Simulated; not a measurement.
Zr2InCo2:
```
Zr2InCo2
1.0
    7.20477     0.00000     0.00000
    0.00000     7.20477     0.00000
    0.00000     0.00000     3.36557
Zr In Co
4 2 4
Direct
  0.67272   0.17272   0.50000
  0.32728   0.82728   0.50000
  0.82728   0.67272   0.50000
  0.17272   0.32728   0.50000
  0.00000   0.00000   0.00000
  0.50000   0.50000   0.00000
  0.38281   0.11719   0.00000
  0.61719   0.88281   0.00000
  0.88281   0.38281   0.00000
  0.11719   0.61719   0.00000
```
The run is spin-polarised; directions of the spins, atom by atom: ↓ ↓ ↓ ↓ 0 0 ↑ ↑ ↑ ↑.

Relaxed with r²SCAN. Special points in fractions of this cell's reciprocal vectors: Γ (0.000, 0.000, 0.000); X (0.000, 0.500, 0.000); M (0.500, 0.500, 0.000); Z (0.000, 0.000, 0.500); R (0.000, 0.500, 0.500); A (0.500, 0.500, 0.500).

List the band energies nearest the Fermi level at these points for r²SCAN (plane waves, PAW).

In eV from the Fermi level; about four levels below and three above (degenerate sets whole), none deeper than 8.9 eV; points with the same levels are listed once.

| k | below | above |
|---|---|---|
| Γ ↑ | -1.60 -1.18 -1.18 -1.00 | 0.14 0.79 0.93 0.93 |
| X ↑ | -0.90 -0.90 -0.31 -0.31 | 0.37 0.37 1.09 1.09 |
| M ↑ | -0.85 -0.85 -0.69 -0.69 | 0.56 0.56 0.92 0.92 |
| Z ↑ | -0.38 -0.38 -0.34 -0.34 | 0.30 1.00 1.74 1.74 |
| R ↑ | -0.85 -0.85 -0.24 -0.24 | 0.00 0.00 1.19 1.19 |
| A ↑ | -0.41 -0.41 -0.09 -0.09 | 0.06 0.06 1.98 1.98 |
| Γ ↓ | -0.39 -0.25 -0.09 -0.09 | 0.89 0.96 0.97 |
| X ↓ | -0.99 -0.99 -0.98 -0.98 -0.14 -0.14 | 0.35 0.35 0.98 0.98 |
| M ↓ | -0.83 -0.83 -0.47 -0.47 | 0.55 0.55 1.06 1.06 |
| Z ↓ | -0.32 -0.25 -0.25 -0.15 | 0.55 0.83 0.89 |
| R ↓ | -0.29 -0.29 -0.24 -0.24 | 0.44 0.44 0.79 0.79 |
| A ↓ | -0.51 -0.51 -0.45 -0.45 | 0.61 0.61 0.92 0.92 |

Space group P4/mbm. The first step of the workflow began from a Materials Project structure, measured or hypothetical; the Crystallography Open Database copy checked does not list it. Whether it is the stable phase at ambient conditions was not checked. Symmetry was held in the r²SCAN relaxation; whether a distortion lowers the energy is not shown. Magnetic state: ferrimagnetic, chosen from 2 collinear starts compared on coarse meshes (ties went to the first, and starts can fall back to one state), not a proven ground state. The program gave a warning on the electronic state, which may not be the lowest. Scalar-relativistic: spin–orbit coupling is off unless named, which matters more the heavier the elements.

Potentials: the later of the program's two PAW sets.
